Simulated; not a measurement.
Bi:
```yaml
crystal:
  lattice:
    - [3.09776, 0.00000, 0.00000]
    - [0.00000, 3.09776, 0.00000]
    - [0.00000, 0.00000, 26.00000]
  atoms:
    - { symbol: Bi, position: [0.00000, 0.00000, 0.50000] }
```
Free-standing layer in the xy plane with vacuum along z and no interaction between images.

Relaxed with r²SCAN+D4.

Q: All from r²SCAN+D4 in a plane-wave PAW code, unless another level is named. Give the electronic character.

A: metallic.

Q: And the work function?

A: 4.73 eV.

Q: Give the gap with spin–orbit coupling.

A: none.

Space group P4/mmm (flat square-type). The layer was typed in or built on a layer type; whether it exists free-standing was not checked. It is flat by the symmetry kept. Symmetry was held in the r²SCAN+D4 relaxation; whether a distortion lowers the energy is not shown. The pairwise dispersion correction was not fitted to metals. Spin–orbit coupling is left out wherever it is not named.

Potentials: the later of the program's two PAW sets.
